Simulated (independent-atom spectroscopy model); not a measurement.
Calculated thin-foil intensities (RBEB ionisation, xraylib yields and rates) for an ideal detector. Only a fixed set of main lines is modelled (Kα, Kβ; from Sc Lℓ, Lη, Lα, Lβ1-4,6,15, Lγ1-3; from Gd Mα and Mβ, which are rough), and Siegbahn partners within 80 eV are merged at their weighted mean. Lines under 0.5 % are left out. Conditions: 100 keV beam, spectrum up to 40 keV.

Problem. Every element of the compound shows at least one peak. Which elements are present, and in what ratio?

| energy (keV) | relative intensity |
| --- | --- |
| 0.395 | 9.9 |
| 0.401 | 3.5 |
| 0.452 | 24.3 |
| 0.458 | 9.0 |
| 0.529 | 3.3 |
| 0.884 | 1.9 |
| 0.907 | 0.68 |
| 1.012 | 34.2 |
| 1.035 | 13.3 |
| 1.107 | 1.8 |
| 4.509 | 100.0 |
| 4.932 | 13.0 |
| 8.631 | 27.6 |
| 9.572 | 3.8 |

In this model the signal per atom, relative to the largest, is 0.976 for the peak at 4.509, 1.00 for the peak at 1.012.

Solution. Ti₃Zn. Assignments: 0.395 Ti Lℓ, 0.401 Ti Lη, 0.452 Ti Lα1,2, 0.458 Ti Lβ1, 0.529 Ti Lβ3,4, 0.884 Zn Lℓ, 0.907 Zn Lη, 1.012 Zn Lα1,2, 1.035 Zn Lβ1, 1.107 Zn Lβ3,4, 4.509 Ti Kα1,2, 4.932 Ti Kβ1,3, 8.631 Zn Kα1,2, 9.572 Zn Kβ1,3. Intensity over signal per atom gives Ti 100.0/0.976 ≈ 100, Zn 34.2/1.00 ≈ 34, in the ratio 3 : 1.
